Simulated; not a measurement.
BeTe (rock salt), relaxed with PBE (plane waves, PAW): a = 5.3599 Å, b = 5.3599 Å, c = 5.3599 Å, α = 90.00°, β = 90.00°, γ = 90.00°.

```
Item                  Value
--------------------  -----
ΔH_f (eV/atom)         0.15
B₀ by P(V) fit (GPa)   66.8
K_Hill (GPa)           67.0
G_Hill (GPa)           38.6
Θ_D (K)                 316
```

**Question.** The same phase is relaxed and computed with r²SCAN in the same code. What are the cell and these values now?

**Answer.** a = b = c = 5.370 Å, α = β = γ = 90.00°.

* **ΔH_f (eV/atom)**: 0.12
* **B₀ by P(V) fit (GPa)**: 67.9
* **K_Hill (GPa)**: 67.8
* **G_Hill (GPa)**: 41.2
* **Θ_D (K)**: 326

Constructed cells (a structure type filled with these elements, in neither database checked): BeTe, rock salt. Unstable at this level: BeTe, rock salt with PBE. All cells were relaxed under the symmetry of their starts (and spin orders); stability against distortions was not tested throughout. Scalar-relativistic: spin–orbit coupling is off unless named, which matters more the heavier the elements.

Potentials: the later of the program's two PAW sets.

The program is a plane-wave DFT code.

Formation energies count from the lowest solids of the elements computed at the same level, not from gases.
